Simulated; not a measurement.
LaOF:
```xyz
6
Lattice="4.0010 0.0000 0.0000 0.0000 4.0010 0.0000 0.0000 0.0000 5.7119" Properties=species:S:1:pos:R:3 pbc="T T T"
La     2.0005     0.0000     4.1012
La     0.0000     2.0005     1.6107
O      0.0000     0.0000     2.8560
O      2.0005     2.0005     2.8560
F      2.0005     2.0005     0.0000
F      0.0000     0.0000     0.0000
```

x, y and z are the axes in which the lattice vectors are written.

### Question
Give the high-frequency dielectric tensor and the Born effective charge tensors of the independent atoms from DFPT, plane-wave PAW LDA.

### Answer

ε∞:
```
3.83  0.00  0.00
0.00  3.83  0.00
0.00  0.00  3.40
```
Z* of atom 1 (La), rows: field, columns: displacement, in e:
```
4.17  0.00  0.00
0.00  4.17  0.00
0.00  0.00  3.64
```
Z* of atom 3 (O), rows: field, columns: displacement, in e:
```
-2.85   0.00   0.00
 0.00  -2.85   0.00
 0.00   0.00  -1.84
```
Z* of atom 5 (F), rows: field, columns: displacement, in e:
```
-1.32   0.00   0.00
 0.00  -1.32   0.00
 0.00   0.00  -1.80
```

Space group P4/nmm. The first step of the workflow began from a Materials Project structure, measured or hypothetical; the Crystallography Open Database copy checked does not list it. COD files the formula under space group No. 166, so this cell is another polymorph or a model. Its standing as an ambient phase is unchecked. The LDA relaxation kept the symmetry of its start; phonons on a q-mesh show no instability. Scalar-relativistic: spin–orbit coupling is off unless named, which matters more the heavier the elements.

Potentials: the later of the program's two PAW sets.
